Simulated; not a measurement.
Input deck for the program, then the block of the output on the nuclei.

The cell is a COD entry, relaxed with PBE at fixed cell and then changed (z stretched by 1 %, ions relaxed).

```yaml
crystal:
  lattice:
    - [0.0, 3.2235, 3.255735]
    - [3.2235, 0.0, 3.255735]
    - [3.2235, 3.2235, 0.0]
  atoms:
    - { symbol: Hg, position: [0.0, 0.0, 0.0] }
    - { symbol: Te, position: [0.25, 0.25, 0.25] }
kpoints:
  mp_grid: { grid: [13, 13, 13] }
scf:
  occupations: { method: fermi_dirac, width: 0.05 }
hamiltonian:
  xc: pbe
  pseudopotentials: { kind: paw }
output:
  forces: true
  stress: true
  populations: true
  efg: { quadrupole_moments_barn: { Hg: 0.387 }, contact_densities: true }
relax:
  f_tol: 0.02
  max_steps: 60
```

```sh
dft run input.yaml --threads 1 --pin off --max-ram 3072MiB --backend cpu --events-out ev --progress --plain --runs-dir out
```

The run relaxes the ions first, and the block belongs to the relaxed positions.

Of the output, the block on the nuclei alone is shown; the set-up, the SCF iterations, energies, forces and stress are cut. One atom of each set with nearly equal values is shown.

```
--- PAW observables at the nuclei: V_zz in 10²¹ V/m², potentials from the cell's mean, atoms counted from 1 ---
  atom   1  Hg V_zz =    -0.556630   η = 0.0000   by run symmetry: allowed   C_q = -5.2087 MHz
            electrostatic potential = -16788.618199 V   contact ρ = 14129285.549484 e/Å³
  atom   2  Te V_zz =    +0.563682   η = 0.0000   by run symmetry: allowed
            electrostatic potential = -8647.717801 V   contact ρ = 1468732.031220 e/Å³
```

The relaxation (1 step) took 20 s of wall time (20 s of CPU time) and 0.66 GiB at its peak, on 1 thread of AMD EPYC 9R14 (Zen 4) (x86_64; 16 cores open to the job, memory cap 3.0 GiB, no GPU), a shared host with a load of 0.5 a core.

The run finds no gap above 0.1 eV (a metal, or nearly one), so the gradients can move by 10 % or more with the k-mesh. Spin–orbit coupling is left out, which by the program's warning shifts gradients at and beside heavy atoms such as Hg by some per cent, and by up to a factor of two. Semilocal functionals make gaps too small and can close them, so the real compound need not be a metal.
